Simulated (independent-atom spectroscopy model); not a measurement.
Calculated thin-foil intensities (RBEB ionisation, xraylib yields and rates) for an ideal detector. Only a fixed set of main lines is modelled (Kα, Kβ; from Sc Lℓ, Lη, Lα, Lβ1-4,6,15, Lγ1-3; from Gd Mα and Mβ, which are rough), and Siegbahn partners within 80 eV are merged at their weighted mean. Lines under 0.5 % are left out. Conditions: 200 keV beam, spectrum up to 40 keV.

Q: Every element of the compound shows at least one peak. Which elements are present, and in what ratio?

```
energy (keV)  relative intensity
       2.503                 1.8
       2.660                0.53
       2.838                47.3
       2.990                17.6
       3.062                 4.1
       3.172                 3.8
       3.329                 1.5
       3.553                0.71
       4.453                 4.0
       4.929                 1.2
       5.031               100.0
       5.489                44.1
       5.497                 6.7
       5.593                10.1
       5.660                0.90
       5.851                16.4
       6.327                 7.4
       6.610                 4.0
      21.020                 5.8
      21.177                11.0
      23.809                 3.0
      35.550                 5.8
      36.026                10.6
```

In this model the signal per atom, relative to the largest, is 1.00 for the peak at 2.838, 0.906 for the peak at 5.031.

A: Pr₇Pd₃. Assignments: 2.503 Pd Lℓ, 2.660 Pd Lη, 2.838 Pd Lα1,2, 2.990 Pd Lβ1, 3.062 Pd Lβ3,4, 3.172 Pd Lβ2,15, 3.329 Pd Lγ1, 3.553 Pd Lγ2,3, 4.453 Pr Lℓ, 4.929 Pr Lη, 5.031 Pr Lα1,2, 5.489 Pr Lβ1, 5.497 Pr Lβ4, 5.593 Pr Lβ3, 5.660 Pr Lβ6, 5.851 Pr Lβ2,15, 6.327 Pr Lγ1, 6.610 Pr Lγ2,3, 21.020 Pd Kα2, 21.177 Pd Kα1, 23.809 Pd Kβ1,3, 35.550 Pr Kα2, 36.026 Pr Kα1. Intensity over signal per atom gives Pd 47.3/1.00 ≈ 47, Pr 100.0/0.906 ≈ 110, in the ratio 3 : 7.
